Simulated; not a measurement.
Is this HfH3 stable against decomposition?

Level of theory: DFT PBE, scalar-relativistic, plane waves, PAW. All cells share a 420 eV cutoff and Γ-centred k meshes spaced at most about 0.3 Å⁻¹ (about 0.25 or finer for metals, 2π included). No spin polarisation.

The zero of energy is the elements' standard structures at the same level (H₂ as a molecule); no fitted shifts are applied.

These are static total energies at zero pressure. These runs have no spin–orbit coupling, which can matter for Hf. With hydrogen, zero-point motion can shift formation energies by some tens of meV/atom.

The competitors are the elements and 2 reference phases of this chemical system (from databases or known types: HfH2, HfH3), relaxed at the same level; other known phases may be missing.

The candidate was reached from: ordered vacancies on the cation sites of aluminium diboride.

```xyz
8
Lattice="5.3427 0.0000 0.0000 -2.6713 4.6269 0.0000 0.0000 0.0000 2.7498" Properties=species:S:1:pos:R:3 pbc="T T T"
Hf    2.6713    1.5423    0.0000
Hf    0.0000    3.0846    0.0000
H     1.7899    3.1002    1.3749
H     1.7628    0.0000    1.3749
H    -0.8814    1.5266    1.3749
H    -1.7899    3.1002    1.3749
H     3.5798    0.0000    1.3749
H     0.8814    1.5266    1.3749
```

Problem. Where does it stand against these competitors?

Solution. Not stable. Its formation energy is 0.205 eV/atom. The lowest competing mixture at this composition is this:

| phase | space group | source | share of atoms | ΔE_f (eV/atom) |
| --- | --- | --- | --- | --- |
| H₂ gas | - | element | 0.2500 | 0.000 |
| HfH2 | I4/mmm (No. 139) | COD | 0.7500 | -0.473 |

The mixture lies at -0.355 eV/atom, and the candidate lies 0.56 eV/atom above it. The candidate matches no cell in the subsets of the Crystallography Open Database and the Materials Project at hand. Such a cell could exist only far from equilibrium.
